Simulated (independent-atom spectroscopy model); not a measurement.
**X-ray reflectivity of Ga₂O₃ / Si**

Model calculation of the specular X-ray reflectivity by Parratt recursion with Névot-Croce roughness and Henke factors; no beam divergence or background; θ is the grazing angle of incidence, not 2θ. Photon energy 10000 eV; layers from the top.

```
layer  density (g/cm³)  thickness (nm)  roughness of its top (nm)
Ga₂O₃             5.06            5.84                       0.37
   Si             2.33       substrate                       0.53
```

(θ (°), log₁₀ R): (0.100, -0.01), (0.150, -0.01), (0.200, -0.34), (0.250, -0.69), (0.300, -0.98), (0.350, -1.27), (0.400, -1.56), (0.450, -1.88), (0.500, -2.24), (0.550, -2.65), (0.600, -3.09), (0.650, -3.42), (0.700, -3.44), (0.750, -3.34), (0.800, -3.27), (0.850, -3.27), (0.900, -3.32), (0.950, -3.43), (1.000, -3.57), (1.050, -3.76), (1.100, -4.00), (1.150, -4.27), (1.200, -4.52), (1.250, -4.66), (1.300, -4.64), (1.350, -4.58), (1.400, -4.53), (1.450, -4.53), (1.500, -4.57), (1.550, -4.65), (1.600, -4.77), (1.650, -4.92), (1.700, -5.10), (1.750, -5.30), (1.800, -5.46), (1.850, -5.56), (1.900, -5.59), (1.950, -5.58), (2.000, -5.57), (2.050, -5.59), (2.100, -5.63), (2.150, -5.71), (2.200, -5.81), (2.250, -5.94), (2.300, -6.08), (2.350, -6.22), (2.400, -6.35), (2.450, -6.44), (2.500, -6.49), (2.550, -6.53), (2.600, -6.56), (2.650, -6.61), (2.700, -6.67), (2.750, -6.75), (2.800, -6.84), (2.850, -6.95), (2.900, -7.06), (2.950, -7.18), (3.000, -7.28), (3.050, -7.37)

The reflectivity stays below one half from 0.2° on. Away from its ends the grid shows 2 minima deeper than 0.02 in log₁₀ R, and log₁₀ R is -7.4 at 3.05°.
